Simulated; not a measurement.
LaTe₃ in space group Cmcm (No. 63; La on 4c, Te on 4c, Te on 4c, Te on 4c), PBE (plane waves, PAW), all energies at zero smearing, with the estimated change up to a 700 eV cutoff added, with one set of potentials and settings (totals compare only within such a set). Cell of 8 atoms (2 La, 6 Te): -54389.563 eV.

| element | reference phase | E (eV/atom) |
|---|---|---|
| La | P6_3/mmc, 4 atoms in the cell | -6250.3045 |
| Te | P3_221, 3 atoms in the cell | -6980.0553 |

Formation energy per atom, worked out: (-54389.563 − 2×(-6250.3045) − 6×(-6980.0553))/8 = -1.078 eV/atom (-104 kJ per mol of atoms), at 0 K, without zero-point energy or fitted corrections.

The workflow started from a Materials Project entry (that database holds measured and hypothetical structures alike); the Crystallography Open Database copy checked does not list it. Whether it is the stable phase at ambient conditions was not checked. The PBE relaxation kept the symmetry of its start; whether a distortion lowers the energy is not shown. A crystal of weakly bound layers computed without a dispersion correction: the cell and the soft elastic constants depend strongly on that. The references are the lowest solids computed at this level, not always the standard phases. Scalar-relativistic: spin–orbit coupling is off unless named, which matters more the heavier the elements.

Potentials: the earlier of the program's two PAW sets.
